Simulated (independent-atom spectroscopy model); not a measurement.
## X-ray reflectivity of CdTe / SiC

Calculated: specular X-ray reflectivity by Parratt recursion with Névot-Croce roughness and Henke factors; no beam divergence or background; θ is the grazing angle of incidence, not 2θ. Photon energy 8047.8 eV; layers from the top.

| layer | density (g/cm³) | thickness (nm) | roughness of its top (nm) |
| --- | --- | --- | --- |
| CdTe | 5.19 | 8.99 | 0.84 |
| SiC | 3.21 | substrate | 0.95 |

(θ (°), log₁₀ R): (0.100, -0.04), (0.150, -0.06), (0.200, -0.09), (0.250, -0.16), (0.300, -0.58), (0.350, -0.88), (0.400, -1.22), (0.450, -1.59), (0.500, -2.01), (0.550, -2.43), (0.600, -2.72), (0.650, -2.81), (0.700, -2.83), (0.750, -2.89), (0.800, -3.01), (0.850, -3.19), (0.900, -3.43), (0.950, -3.70), (1.000, -3.99), (1.050, -4.19), (1.100, -4.28), (1.150, -4.30), (1.200, -4.35), (1.250, -4.44), (1.300, -4.58), (1.350, -4.77), (1.400, -5.01), (1.450, -5.26), (1.500, -5.49), (1.550, -5.64), (1.600, -5.71), (1.650, -5.78), (1.700, -5.87), (1.750, -5.99), (1.800, -6.16), (1.850, -6.37), (1.900, -6.61), (1.950, -6.84), (2.000, -7.04), (2.050, -7.19), (2.100, -7.30), (2.150, -7.41), (2.200, -7.55), (2.250, -7.71), (2.300, -7.91), (2.350, -8.13), (2.400, -8.36), (2.450, -8.59), (2.500, -8.79), (2.550, -8.96)

The reflectivity stays below one half from 0.3° on. Away from its ends the grid shows no minima deeper than 0.02 in log₁₀ R, and log₁₀ R is -9.0 at 2.55°.
